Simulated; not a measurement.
Polymorphs of YSi2, each relaxed with the unnamed program at the r²SCAN level (PAW):

A: P6/mmm, a = b = 4.070 Å, c = 4.001 Å, α = β = 90.00°, γ = 120.00°

B: P4/mmm, a = b = 3.742 Å, c = 4.539 Å, α = β = γ = 90.00°

C: fluorite (Fm-3m), a = b = c = 6.6014 Å, α = β = γ = 90.00°

D: C2/c, a = 5.6447 Å, b = 5.6446 Å, c = 7.7413 Å, α = γ = 90.00°, β = 111.24°

### Question
Order them by energy per atom at 0 K (lowest first) at the level r²SCAN.

### Answer
D (+0 meV/atom), A (+17 meV/atom), B (+198 meV/atom), C (+803 meV/atom)

Constructed cells (a structure type filled with these elements, in neither database checked): B; C. Relaxed far from the usual cell of the phase: A. Standing as an ambient phase not checked: D. Unstable at this level: C. All cells were relaxed under the symmetry of their starts (and spin orders); stability against distortions was not tested throughout. Rows with no word on spin ran without spin polarisation. Spin–orbit coupling is left out wherever it is not named.

Energies hold the estimated change up to a 700 eV cutoff; steps of a few meV lie near the error of the meshes.

Potentials: the later of the program's two PAW sets.
